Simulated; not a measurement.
TiO2 (Pbca) was relaxed and computed twice (plane waves, PAW), once with LDA and once with PBE.

```csv
,run 1,run 2
cell,"a = 5.0762 Å, b = 9.0883 Å, c = 5.3892 Å, α = β = γ = 90.00°","a = 5.1700 Å, b = 9.2586 Å, c = 5.5038 Å, α = β = γ = 90.00°"
gap (eV),2.32,2.39
ΔH_f (eV/atom),-3.21,-3.02
K_Hill (GPa),230,188
G_Hill (GPa),90.9,78.2
"highest Γ mode, no LO–TO term (cm⁻¹)",864,823
electron conductivity mass (mₑ),1.3,1.6
Θ_D (K),706,661
```

Q: Which run used which functional?

A: Run 1 is LDA, run 2 is PBE.

All cells were relaxed under the symmetry of their starts (and spin orders); stability against distortions was not tested throughout. Rows with no word on spin ran without spin polarisation.

Potentials: the later of the program's two PAW sets.

The program is a plane-wave DFT code.

Formation energies count from the lowest solids of the elements computed at the same level, not from gases.
